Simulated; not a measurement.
SiGe:
```
CELL_PARAMETERS angstrom
      3.91972     0.00000     0.00000
      0.00000     3.92555     0.00000
      0.00000     0.00000     5.53403
ATOMIC_POSITIONS crystal
  Si 0.75000 0.00000 0.88024
  Si 0.25000 0.00000 0.11976
  Ge 0.25000 0.50000 0.36916
  Ge 0.75000 0.50000 0.63084
```

PBEsol (plane waves, PAW) gives a gap of 0.27 eV without spin–orbit coupling, maximum at Γ, minimum on the S–Y line, 5 % of the way from S.

Question: What happens when spin–orbit coupling is switched on?

Answer: The gap falls by 0.04 eV, to 0.23 eV; maximum at Γ, minimum on the S–Y line, 5 % of the way from S.

Question: Give the electron effective mass with spin–orbit coupling.

Answer: 0.30, 0.42, 0.62 mₑ (principal values).

Question: Give the hole effective mass with spin–orbit coupling.

Answer: 0.071, 0.22, 0.25 mₑ (principal values).

Space group Pmma. The start of the workflow was typed in or built on a structure type; neither database checked (COD, Materials Project) lists it. Whether it is the stable phase at ambient conditions was not checked. Symmetry was held in the PBEsol relaxation; of distortions, only those at the zone centre were tested.

Potentials: the earlier of the program's two PAW sets. The files were generated under PBE; for other functionals the program regenerates the frozen cores, and for LDA and PBEsol the local potential too.
